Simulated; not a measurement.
Sc₄N₃O:
```
CELL_PARAMETERS angstrom
      4.44682     0.00000     0.00000
      0.00000     4.44682     0.00000
      0.00000     0.00000     4.44682
ATOMIC_POSITIONS crystal
  Sc 0.00000 0.50000 0.50000
  Sc 0.00000 0.00000 0.00000
  Sc 0.50000 0.50000 0.00000
  Sc 0.50000 0.00000 0.50000
  O  0.50000 0.50000 0.50000
  N  0.50000 0.00000 0.00000
  N  0.00000 0.50000 0.00000
  N  0.00000 0.00000 0.50000
```

Relaxed with PBEsol. Special points in fractions of this cell's reciprocal vectors: Γ (0.000, 0.000, 0.000); X (0.000, 0.500, 0.000); M (0.500, 0.500, 0.000); R (0.500, 0.500, 0.500).

Task: List the band energies nearest the Fermi level at these points for PBEsol (plane waves, PAW).

Result: In eV from the Fermi level; about four levels below and three above (degenerate sets whole), none deeper than 8.9 eV; points with the same levels are listed once.

```csv
k,below,above
Γ,-1.50 -1.50 -1.50 -1.41 -1.41 -1.41,1.16 1.16 1.16
X,-2.08 -2.08 -0.52 -0.22,1.96 1.96 2.35 2.35
M,-3.62 -3.60 -3.60 -3.54,1.76 2.63 2.76 2.76
R,-4.04 -4.04 -4.04 -3.87 -3.87,3.10 3.10 3.10
```

Space group Pm-3m. The start of the workflow was typed in or built on a structure type; neither database checked (COD, Materials Project) lists it. Its standing as an ambient phase is unchecked. The PBEsol relaxation kept the symmetry of its start; its stability against distortions is not shown here. No spin polarisation was allowed. With an odd number of electrons in the cell and no spin polarisation, the count alone makes it a metal.

Potentials: the earlier of the program's two PAW sets. The files were generated under PBE; for other functionals the program regenerates the frozen cores, and for LDA and PBEsol the local potential too.
